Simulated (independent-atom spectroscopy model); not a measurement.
**Angle-resolved photoemission from 4.5 nm La on GaN**

Calculated: angle-resolved photoelectron peak ratio of a uniform film on a substrate, with effective attenuation lengths from TPP-2M inelastic mean free paths (nominal band gaps) corrected for elastic scattering by the single-scattering albedo, Dirac-Hartree-Slater cross sections, magic-angle geometry in the dipole approximation. Angles are from the surface normal. Film La (5.91 g/cm³) on GaN (6.15 g/cm³), photon energy 5414.7 eV, peaks La 3p3/2 (film) and Ga 2s (substrate).

Attenuation lengths: 5.86 nm for the film peak in the film, 5.65 nm for the substrate peak in the film and 5.36 nm in the substrate.

The ratio is R = R∞·[1 − exp(−d/(L_f cos θ))]/exp(−d/(L_s cos θ)), with L_f and L_s the first two lengths and R∞ = 1.101 the ratio of the bulk signals, which holds the third.

| emission angle (°) | film/substrate ratio |
| --- | --- |
| 0 | 1.31 |
| 10 | 1.34 |
| 20 | 1.43 |
| 30 | 1.62 |
| 40 | 1.97 |
| 45 | 2.25 |
| 50 | 2.65 |
| 55 | 3.26 |
